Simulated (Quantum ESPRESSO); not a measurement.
```cif
data_AlGaN2
_chemical_formula_sum 'N2 Al1 Ga1'
_space_group_name_H-M_alt 'P3m1'
_space_group_IT_number 156
_space_group_name_Hall 'P 3 -2"'
_cell_length_a 3.13092
_cell_length_b 3.13092
_cell_length_c 5.07274
_cell_angle_alpha 90.000
_cell_angle_beta 90.000
_cell_angle_gamma 120.000
loop_
_atom_site_label
_atom_site_type_symbol
_atom_site_symmetry_multiplicity
_atom_site_Wyckoff_symbol
_atom_site_fract_x
_atom_site_fract_y
_atom_site_fract_z
_atom_site_occupancy
N1 N 1 c 0.66667 0.33333 0.11253 1
N2 N 1 a 0.00000 0.00000 0.62715 1
Al1 Al 1 a 0.00000 0.00000 0.99951 1
Ga1 Ga 1 c 0.66667 0.33333 0.49720 1
```

The PBEsol cell relaxed from Materials Project entry mp-1228894 was given an isotropic strain of -0.5 % on all lattice vectors, and the atoms were relaxed again.

**Question.** What does norm-conserving PBE (stringent potentials; Quantum ESPRESSO, 114 Ry, without SOC) give for the electronic structure near the Fermi level?

**Answer.** The PBE gap is direct, 3.01 eV at Γ. Spin-orbit splittings are left out.

The structure is a Materials Project entry; no match was found in the copy of COD used, and its stability was not checked.
